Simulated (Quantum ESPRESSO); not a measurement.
Field gradients of SnO2 from PBE PAW (JTH datasets; density from pw.x of a modified build of Quantum ESPRESSO, gradients reconstructed from it by a script). The input of pw.x:

```
&CONTROL
  calculation = 'scf'
  prefix = 'x'
  pseudo_dir = './pseudo'
  outdir = './out'
  tprnfor = .true.
/
&SYSTEM
  ibrav = 0
  nat = 6
  ntyp = 2
  ecutwfc = 45
  ecutrho = 180
  occupations = 'fixed'
  nbnd = 30
/
&ELECTRONS
  conv_thr = 1e-11
/
ATOMIC_SPECIES
Sn 118.710 Sn.GGA_PBE-JTH.UPF
O 15.999 O.GGA_PBE-JTH.UPF
CELL_PARAMETERS angstrom
    4.764820000000     0.000000000000     0.000000000000
    0.000000000000     4.764820000000     0.000000000000
    0.000000000000     0.000000000000     3.207500000000
ATOMIC_POSITIONS crystal
Sn     0.500000000000     0.500000000000     0.500000000000
Sn     0.000000000000     0.000000000000     0.000000000000
O      0.194030000000     0.805970000000     0.500000000000
O      0.805970000000     0.194030000000     0.500000000000
O      0.694030000000     0.694030000000     0.000000000000
O      0.305970000000     0.305970000000     0.000000000000
K_POINTS automatic
5 5 7 0 0 0
```
Geometry: a computed entry of the Materials Project; it was not checked against measured cells. It is SnO2 in P4₂/mnm. Stability against distortions was not tested.

Vzz is the sum of three terms, each taken along its main axis: the smooth valence density, the ions (nucleus and frozen core) with the augmentation charges of all other spheres, and the all-electron minus smooth density in the atom's own sphere. The split hangs on the datasets.  Cores are frozen. Against all-electron runs on small test molecules, this scheme's |Vzz| missed by −2 to +6 % on O. Sn had no test against all-electron runs. Spin–orbit coupling is left out, a limit on Sn.

```json
[
 {"site": "Sn (atoms 1, 2)", "smooth valence density": "0.107", "ions and other spheres": "-0.107", "own sphere": "?", "Vzz (a.u.)": "?"},
 {"site": "O (atoms 3, 4, 5, 6)", "smooth valence density": "0.093", "ions and other spheres": "-0.367", "own sphere": "?", "Vzz (a.u.)": "?"}
]
```

Problem. Fill in the missing entries.

Solution. 
- Sn (atoms 1, 2), own sphere: 0.526
- Sn (atoms 1, 2), Vzz (a.u.): 0.527
- O (atoms 3, 4, 5, 6), own sphere: -0.845
- O (atoms 3, 4, 5, 6), Vzz (a.u.): -1.118
